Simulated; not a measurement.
SrO:
```cif
data_O2Sr2
_chemical_formula_sum 'Sr2 O2'
_space_group_name_H-M_alt 'P63/mmc'
_space_group_IT_number 194
_space_group_name_Hall '-P 6c 2c'
_cell_length_a 4.26269
_cell_length_b 4.26269
_cell_length_c 5.13832
_cell_angle_alpha 90.000
_cell_angle_beta 90.000
_cell_angle_gamma 120.000
loop_
_atom_site_label
_atom_site_type_symbol
_atom_site_symmetry_multiplicity
_atom_site_Wyckoff_symbol
_atom_site_fract_x
_atom_site_fract_y
_atom_site_fract_z
_atom_site_occupancy
Sr1 Sr 2 d 0.66667 0.33333 0.25000 1
O1 O 2 c 0.33333 0.66667 0.25000 1
```

Relaxed at zero pressure with the unnamed program at the HSE06 level (PAW).

Question: The volume is raised by 6 % and shape and atoms relax at that volume. What pressure results, and how do the axes share the change?

Answer: -3.8 GPa; a 2.1 %, b 2.1 %, c 1.6 %; the energy rises by 15 meV/atom.

Question: The gap sampled on the k-mesh is 4.02 eV before. And after?

Answer: 3.80 eV.

The new structure: 
Space group P6₃/mmc (No. 194); a = 4.354 Å, b = 4.354 Å, c = 5.221 Å, α = 90.00°, β = 90.00°, γ = 120.00°

| atom | site | symmetry | x | y | z |
|---|---|---|---|---|---|
| Sr | 2d | -6m2 | 0.6667 | 0.3333 | 0.2500 |
| O | 2c | -6m2 | 0.3333 | 0.6667 | 0.2500 |

The phase is kept; no other phase was compared at this pressure.

Space group P6_3/mmc. The workflow started from a Materials Project entry (that database holds measured and hypothetical structures alike); the Crystallography Open Database copy checked does not list it. It is not the phase usual at ambient conditions (space group No. 225). The cell was relaxed with HSE06 under the symmetry of its start; its stability against distortions is not shown here. Spin–orbit coupling is left out wherever it is not named.

Potentials: the later of the program's two PAW sets.
